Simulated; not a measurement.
AuBr:
```xyz
8
Lattice="-3.4169 3.4169 4.4170 3.4169 -3.4169 4.4170 3.4169 3.4169 -4.4170" Properties=species:S:1:pos:R:3 pbc="T T T"
Au     0.0000     5.1253     1.1043
Au     1.7084     3.4169     3.3128
Au     0.0000     1.7084     1.1043
Au    -1.7084     3.4169     3.3128
Br     0.0000     0.0000     2.7766
Br     3.4169     0.0000     0.5681
Br     3.4169     0.0000     3.8490
Br     0.0000     0.0000     6.0575
```

Cartesian axes are those of the cell as given.

Task: Give the high-frequency dielectric tensor and the Born effective charge tensors of the independent atoms from DFPT, plane-wave PAW LDA.

Result: 
ε∞:
```
6.38  0.00  0.00
0.00  6.38  0.00
0.00  0.00  6.99
```
Z* of atom 1 (Au), rows: field, columns: displacement, in e:
```
0.22  0.00  0.00
0.00  1.02  0.66
0.00  0.29  0.60
```
Z* of atom 5 (Br), rows: field, columns: displacement, in e:
```
-0.25   0.00   0.00
 0.00  -0.99   0.00
 0.00   0.00  -0.60
```

Space group I4_1/amd. The workflow started from an entry of the Crystallography Open Database (COD), which files this formula under 2 space groups. Whether it is the stable phase at ambient conditions was not checked. The cell was relaxed with LDA under the symmetry of its start; phonons show weakly imaginary modes. Scalar-relativistic: spin–orbit coupling is off unless named, which matters more the heavier the elements.

Potentials: the later of the program's two PAW sets.
